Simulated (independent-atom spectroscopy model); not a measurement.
HfPRu: calculated X-ray and electron spectroscopy data

Density 11.583 g/cm³ (from a DFT-relaxed cell); formula mass 311 g/mol; mass fractions Hf 57.5 %, P 10.0 %, Ru 32.5 %.

**X-ray optical constants.** Computed refractive index n = 1 − δ + iβ (Henke tables, independent atoms, no near-edge structure). The attenuation length counts photoabsorption alone, and no critical angle is given where β exceeds 0.3 δ.

| hν (eV) | δ | β | attenuation length (μm) | critical angle (°) |
| --- | --- | --- | --- | --- |
| 91.84 | 6.063e-02 | 2.369e-02 | 0.0453 | – |
| 97.4 | 5.163e-02 | 2.052e-02 | 0.0494 | – |
| 245 | 9.790e-03 | 8.380e-03 | 0.0481 | – |
| 1253.6 | 9.217e-04 | 2.301e-04 | 0.342 | 2.46 |
| 1740 | 4.319e-04 | 2.379e-04 | 0.238 | – |
| 2293.2 | 3.089e-04 | 1.137e-04 | 0.378 | – |
| 12398.4 | 1.282e-05 | 1.299e-06 | 6.13 | 0.290 |
| 15200 | 8.667e-06 | 6.210e-07 | 10.5 | 0.239 |

The total electron density is 2.94 per Å³.

**Electron mean free paths.** Computed with TPP-2M (inelastic) and free-atom Dirac partial waves (elastic, transport); the effective attenuation length for overlayers is L = λ(1 − 0.738 ω) with albedo ω = λ/(λ + λ_tr). The TPP-2M gap parameter is set to 0, which shortens the paths if the solid is an insulator. Both formulas are extrapolated above 2 keV.

TPP-2M valence count per formula unit: 17; free-electron plasmon energy 22.9 eV.

```csv
energy (eV),inelastic λ (nm),elastic (nm),transport (nm),albedo,attenuation length (nm)
100,0.468,0.178,0.699,0.401,0.329
160,0.532,0.235,0.952,0.358,0.391
500,0.999,0.455,1.83,0.353,0.739
1000,1.63,0.656,3.37,0.326,1.24
3000,3.81,1.22,12.6,0.233,3.15
4840,5.61,1.63,24.2,0.188,4.83
5000,5.76,1.66,25.3,0.185,4.97
10000,10.3,2.57,69.4,0.129,9.28
```

**Photoelectron survey.** Simulated without chemical shifts from Dirac-Slater cross sections, dipole angular factors and TPP-2M paths; analyser transmission is flat. The TPP-2M gap parameter is set to 0, which shortens the paths if the solid is an insulator. The tabulated P 2p energy lies about 5 eV above that of elemental phosphorus, near the values of phosphates. At this photon energy non-dipole terms are ignored and TPP-2M is extrapolated. Listed are full shells bound by more than 14 eV, with kinetic energy above 150 eV and area above 1 % of the strongest (a doublet is listed only if both partners pass the cuts on binding and kinetic energy, and then whole if its stronger partner passes 1 %); Auger lines and the 2s levels of N, O and F are left out, and shallow levels are bands in real solids.

Conditions: photon energy 2984.3 eV, 54.7° between source and analyser.

| binding energy (eV) | assignment | relative intensity |
| --- | --- | --- |
| 14.2 | Hf 4f7/2 | 5.6 |
| 15.9 | Hf 4f5/2 | 4.5 |
| 29.9 | Hf 5p3/2 | 3.1 |
| 38.0 | Hf 5p1/2 | 1.7 |
| 43.2 | Ru 4p3/2 | 3.6 |
| 46.3 | Ru 4p1/2 | 1.9 |
| 64.2 | Hf 5s | 1.6 |
| 75.0 | Ru 4s | 2.2 |
| 135.3 | P 2p3/2 | 1.2 |
| 136.2 | P 2p1/2 | 0.61 |
| 189.3 | P 2s | 3.4 |
| 211.5 | Hf 4d5/2 | 26.9 |
| 220.0 | Hf 4d3/2 | 19.3 |
| 280.0 | Ru 3d5/2 | 11.2 |
| 284.2 | Ru 3d3/2 | 7.9 |
| 380.7 | Hf 4p3/2 | 20.9 |
| 438.2 | Hf 4p1/2 | 10.1 |
| 461.5 | Ru 3p3/2 | 21.1 |
| 483.3 | Ru 3p1/2 | 11.2 |
| 538.0 | Hf 4s | 8.0 |
| 586.1 | Ru 3s | 10.2 |
| 1662.0 | Hf 3d5/2 | 100.0 |
| 1716.0 | Hf 3d3/2 | 69.0 |
| 2107.0 | Hf 3p3/2 | 38.2 |
| 2145.5 | P 1s | 23.5 |
| 2365.0 | Hf 3p1/2 | 13.3 |
| 2601.0 | Hf 3s | 6.7 |

**X-ray fluorescence.** Simulated primary fluorescence of a thick homogeneous sample (Sherman equation, xraylib cascade cross sections); no secondary enhancement or detector response. Only a fixed set of main lines is modelled (Kα, Kβ; from Sc Lℓ, Lη, Lα, Lβ1-4,6,15, Lγ1-3; from Gd Mα and Mβ, which are rough), and Siegbahn partners within 80 eV are merged at their weighted mean. Lines under 1 keV or 0.3 % are left out.

Conditions: 12 keV photons, incidence 60°, take-off 40° from the surface.

```
energy (keV)  assignment  relative intensity  depth (μm)
       1.645    Hf Mα1,2                 3.2        0.38
       1.699       Hf Mβ                0.69        0.26
       2.558    Ru Lα1,2                0.52        0.29
       6.960       Hf Lℓ                 3.7         1.6
       7.893    Hf Lα1,2               100.0         2.0
       8.139       Hf Lη                 1.7         2.1
       8.905      Hf Lβ4                 8.9         2.4
       9.023      Hf Lβ6                 1.3         2.4
       9.023      Hf Lβ1                72.9         2.4
       9.163      Hf Lβ3                12.0         2.5
       9.346   Hf Lβ2,15                21.9         2.6
      10.516      Hf Lγ1                11.6         2.1
      10.866    Hf Lγ2,3                 4.1         1.9
```

The depth is the 1/e sampling depth of each line in this geometry.
